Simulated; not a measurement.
## antifluorite-structured Th2Te

Computed with an electronic-structure code (plane waves, PAW, 420 eV cutoff): LDA, scalar-relativistic, no spin polarisation, 8×8×8 k-mesh, Gaussian smearing of 0.05 eV. The datasets are the program's generated set soft_2.

```yaml
crystal:
  lattice:
    - [0.00000, 3.64992, 3.64992]
    - [3.64992, 0.00000, 3.64992]
    - [3.64992, 3.64992, 0.00000]
  atoms:
    - { symbol: Th, position: [0.25000, 0.25000, 0.25000] }
    - { symbol: Th, position: [0.75000, 0.75000, 0.75000] }
    - { symbol: Te, position: [0.00000, 0.00000, 0.00000] }
```

The structure was built from a prototype; whether the compound forms in it isn't claimed.

The cell above was scaled in volume, its shape and atoms being fixed by the lattice's symmetry. Energies are counted from the cell above.

| V (Å³/atom) | ΔE (meV/atom) | P from the stress (GPa) |
| --- | --- | --- |
| 31.119 | 12.61 | 3.31 |
| 31.768 | 2.86 | 1.52 |
| 32.416 | 0.00 | -0.09 |
| 33.064 | 3.34 | -1.54 |
| 33.712 | 12.27 | -2.84 |

Question: Do the energies and the pressures agree? Compare −ΔE/ΔV between neighbouring points (1 meV/Å³ = 0.1602 GPa) with the mean of their pressures.

Answer: 
```json
{"interval (Å³/atom)": "31.12 to 31.77", "−ΔE/ΔV (GPa)": "2.4", "mean P (GPa)": "2.4"}
{"interval (Å³/atom)": "31.77 to 32.42", "−ΔE/ΔV (GPa)": "0.7", "mean P (GPa)": "0.7"}
{"interval (Å³/atom)": "32.42 to 33.06", "−ΔE/ΔV (GPa)": "-0.8", "mean P (GPa)": "-0.8"}
{"interval (Å³/atom)": "33.06 to 33.71", "−ΔE/ΔV (GPa)": "-2.2", "mean P (GPa)": "-2.2"}
```
They differ by 0.01 GPa at most.

Question: What do the two routes give for V0, B0 and B0′?

Answer: A third-order Birch–Murnaghan fit of the energies: V0 = 32.38 Å³/atom, B0 = 77 GPa, B0′ = 4.2. A polynomial of P in ln V, with B = −dP/d ln V at P = 0: V0 = 32.38 Å³/atom, B0 = 77 GPa, B0′ = 4.2.

B0·V0 = 76.9 GPa × 32.38 Å³ = 15.55 eV/atom sets the scale: near the minimum ΔE ≈ ½ B0 V0 x², with x = V/V0 − 1, and a pressure of 0.8 GPa squeezes the volume by about 1 %. At the ends of the curve: x = −3.9 % predicts 11.8 meV/atom and the run gives 12.6; x = +4.1 % predicts 13.2 meV/atom and the run gives 12.3. Compression costs more and expansion less than the parabola says, since the crystal stiffens as it shrinks; B0′ measures that.

Spin–orbit coupling, which matters for such heavy elements, is left out. The run is a metal.

Time and hardware: 5 of the runs behind this (LDA single point; inputs of 3 atoms) took 2.5 to 11 s of wall time each (median 2.7 s), on 4 threads (processor not recorded). Launch command: `dft run input.yaml --threads 4 --pin off --max-ram 4096MiB --backend cpu --events-out ev --progress --plain --runs-dir out`. The program was a development build.
